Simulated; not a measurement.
From formation energies to a reaction energy: CoW4

The calculation used an electronic-structure code, DFT PBE, scalar-relativistic, plane waves, PAW. All cells share a 420 eV cutoff and Γ-centred k meshes spaced at most about 0.3 Å⁻¹ (about 0.25 or finer for metals, 2π included). Spin is collinear in cells that carry moments; the others ran without spin or lost their moments.

The zero of energy is the elements' standard structures at the same level; no fitted shifts are applied.

All energies are static (0 K, no zero-point motion). Spin–orbit coupling, which can matter for W, is left out. The magnetic state reached may not be the lowest.

A trial structure of CoW4 (reached from: Co and W ordered on hcp sites; relaxed: space group P6_3/mmc (No. 194), a = 2.764 Å, c = 23.141 Å) has a formation energy of 0.384 eV/atom. At its composition the lowest mixture among the elements and 2 reference phases computed alike (known compounds that weren't computed, and may change it: Co7W6) consists of these:

```
          phase   source  ΔE_f (eV/atom)
      W (solid)  element           0.000
Co3W (P6_3/mmc)      COD          -0.090
```

Problem. Write the balanced decomposition and find its energy per atom, per formula unit and per mole of formula units.

Solution. Balancing Co and W gives 3 CoW4 → 11 W + Co3W. The left side holds 15 atoms, and the products take 11/15 (W) and 4/15 (Co3W) of them. The mixture therefore lies at 11/15 × (0.000) + 4/15 × (-0.090) = -0.024 eV/atom. The reaction energy is -0.024 − (0.384) = -0.408 eV/atom. Times 5 atoms that is -2.040 eV per CoW4, and times 96.485 it is -197 kJ per mole of CoW4. Decomposition is downhill, so the trial structure is unstable against this mixture.
